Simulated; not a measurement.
Strain response of TaSiAs

Method: DFT PBEsol, scalar-relativistic, plane waves, PAW. Settings: 420 eV cutoff, 10×10×6 k-mesh, Gaussian smearing of 0.10 eV, no spin polarisation.

The relaxed crystal:

```xyz
6
Lattice="3.4778 0.0000 0.0000 0.0000 3.4778 0.0000 0.0000 0.0000 7.8424" Properties=species:S:1:pos:R:3 pbc="T T T"
Ta    1.7389    0.0000    1.9973
Ta    0.0000    1.7389    5.8451
Si    0.0000    0.0000    0.0000
Si    1.7389    1.7389    0.0000
As    1.7389    0.0000    4.7908
As    0.0000    1.7389    3.0516
```

Deformation: shear that moves c along a by the strain times its height over the a-b plane, the cell held and the atoms relaxed, all within the symmetry that the strain leaves. Energies are extrapolated to zero smearing.

Spin–orbit coupling is left out, which can shift energies with elements as heavy as these.

```csv
strain (%),ΔE (meV/atom),a (Å),b (Å),c (Å)
+0.0,0.0,3.478,3.478,7.842
+2.0,1.8,3.478,3.478,7.844
+4.0,7.7,3.478,3.478,7.849
+6.0,18.3,3.478,3.478,7.856
+8.0,33.5,3.478,3.478,7.867
+12.0,78.2,3.478,3.478,7.899
```

(1) Does one stiffness describe the whole range?

Results:

(1) No: the innermost pair of points gives (1/V) d²E/dε² = 92 GPa and a cubic fit over all points 107 GPa, so terms beyond the third order count over this range.

Wall times with 6 atoms in the input, where recorded: PBEsol single point, 16 s; PBEsol relaxation (5 runs), 2.1 to 2.8 min each. They ran on one thread of Arm Neoverse V1. The times give a sense of scale, and aren't a controlled comparison. The hosts were shared, and the program was a development build.
